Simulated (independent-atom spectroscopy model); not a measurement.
# X-ray reflectivity of In / Sc / NbN / SrTiO₃

Model calculation of the specular X-ray reflectivity by Parratt recursion with Névot-Croce roughness and Henke factors; no beam divergence or background; θ is the grazing angle of incidence, not 2θ. Photon energy 10000 eV; layers from the top.

```csv
layer,density (g/cm³),thickness (nm),roughness of its top (nm)
In,7.23,44,0.61
Sc,2.57,21,0.94
NbN,8.33,1.77,0.59
SrTiO₃,5.12,substrate,0.59
```

(θ (°), log₁₀ R): (0.060, -0.01), (0.070, -0.02), (0.080, -0.02), (0.090, -0.02), (0.100, -0.02), (0.110, -0.03), (0.120, -0.03), (0.130, -0.03), (0.140, -0.03), (0.150, -0.04), (0.160, -0.04), (0.170, -0.04), (0.180, -0.05), (0.190, -0.05), (0.200, -0.06), (0.210, -0.06), (0.220, -0.07), (0.230, -0.08), (0.240, -0.09), (0.250, -0.10), (0.260, -0.12), (0.270, -0.15), (0.280, -0.20), (0.290, -0.32), (0.300, -0.55), (0.310, -0.60), (0.320, -0.73), (0.330, -1.18), (0.340, -1.00), (0.350, -0.90), (0.360, -1.17), (0.370, -1.56), (0.380, -1.40), (0.390, -1.38), (0.400, -1.53), (0.410, -1.51), (0.420, -1.46), (0.430, -1.68), (0.440, -2.35), (0.450, -1.93), (0.460, -1.51), (0.470, -1.48), (0.480, -1.80), (0.490, -2.85), (0.500, -2.30), (0.510, -1.82), (0.520, -1.81), (0.530, -2.14), (0.540, -2.56), (0.550, -2.28)

The reflectivity stays below one half from 0.29° on. Away from its ends the grid shows 6 minima deeper than 0.02 in log₁₀ R, and log₁₀ R is -2.3 at 0.55°.
